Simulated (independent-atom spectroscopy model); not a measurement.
Simulated ion backscattering from a thin film (Rutherford cross sections with L'Ecuyer screening, mean atomic weights, no energy loss or resonances); ideal resolution, and atoms about as light as the ion give no peak. Conditions: 2 MeV ⁴He ions, scattering angle 165°.

Question: Which composition gives this spectrum?

```
energy (keV)  relative intensity
         862                 9.9
        1501                20.6
        1777               100.0
```

In this model the signal per atom, relative to the largest, is 0.0248 for the peak at 862, 0.206 for the peak at 1501, 1.00 for the peak at 1777.

A. Cs₂MnF₄
B. Cs₃MnF₇
C. CsMnF₄
D. Cs₂MnF₅

Answer: C. Assignments: 862 F, 1501 Mn, 1777 Cs. Intensity over signal per atom gives F 9.9/0.0248 ≈ 400, Mn 20.6/0.206 ≈ 100, Cs 100.0/1.00 ≈ 100, in the ratio 4 : 1 : 1.
